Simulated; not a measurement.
Method: DFT PBE, scalar-relativistic, plane waves, PAW, and for the lanthanide a 4f-in-core norm-conserving potential. Settings: cutoff 690 eV, Γ-centred meshes spaced at most about 0.3 Å⁻¹, and about 0.25 Å⁻¹ or finer for metals (2π included), Gaussian smearing. No spin polarisation.

These are static total energies at zero pressure.

Two relaxed structures of HoTaGe₃:

A.

```xyz
5
Lattice="4.9554 0.0000 0.0000 0.0000 4.9554 0.0000 0.0000 0.0000 4.9554" Properties=species:S:1:pos:R:3 pbc="T T T"
Ho    2.4777    2.4777    2.4777
Ta    0.0000    0.0000    0.0000
Ge    2.4777    0.0000    0.0000
Ge    0.0000    0.0000    2.4777
Ge    0.0000    2.4777    0.0000
```

B.

```xyz
5
Lattice="4.8511 0.0000 0.0000 0.0000 4.8511 0.0000 0.0000 0.0000 5.1087" Properties=species:S:1:pos:R:3 pbc="T T T"
Ho    0.0000    0.0000    4.3317
Ta    2.4255    2.4255    2.9644
Ge    2.4255    2.4255    0.3294
Ge    2.4255    0.0000    2.3636
Ge    0.0000    2.4255    2.3636
```

Question: Which is lower in energy, and by how much?

Answer: B is lower, by 95 meV/atom. A has the cubic perovskite type, space group Pm-3m (No. 221), 24.3 Å³/atom and no gap on its mesh; B has space group P4mm (No. 99), 24.0 Å³/atom and no gap. Counting Ge atoms around Ho and Ta (those within 1.25 times the shortest such distance or 1.15 times the sum of covalent radii, 1.27 where that leaves under three; a plus sign parts nearer from farther groups), A has Ho 12, Ta 6 and B has Ho 4+4, Ta 6. Both come from invented guesses.

These runs have no spin–orbit coupling, which can matter for Ta. Cells relaxed within their symmetry can be saddle points.

The lanthanide is trivalent by construction, without f bands, f moments or other valences.
